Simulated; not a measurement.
Polymorphs of InSb, each relaxed with r²SCAN in a plane-wave PAW code:

A: NiAs type (P6_3/mmc), a = b = 4.235 Å, c = 7.347 Å, α = β = 90.00°, γ = 120.00°

B: Pm-3n, a = b = c = 8.090 Å, α = β = γ = 90.00°

C: P6_222, a = 4.6375 Å, b = 4.6375 Å, c = 10.1817 Å, α = 90.00°, β = 90.00°, γ = 120.00°

D: zinc blende (F-43m), a = b = c = 6.5574 Å, α = β = γ = 90.00°

### Question
Rank these by energy per atom at 0 K (lowest first), as r²SCAN gives it.

### Answer
D (+0 meV/atom), C (+129 meV/atom), B (+162 meV/atom), A (+229 meV/atom)

Typed or built starts, not in the databases checked: A; B; C. Not the usual ambient phase: A; B; C. All cells were relaxed under the symmetry of their starts (and spin orders); stability against distortions was not tested throughout. Scalar-relativistic: spin–orbit coupling is off unless named, which matters more the heavier the elements.

Energies hold the estimated change up to a 700 eV cutoff; steps of a few meV lie near the error of the meshes.

Potentials: the earlier of the program's two PAW sets. The files were generated under PBE; for other functionals the program regenerates the frozen cores, and for LDA and PBEsol the local potential too.
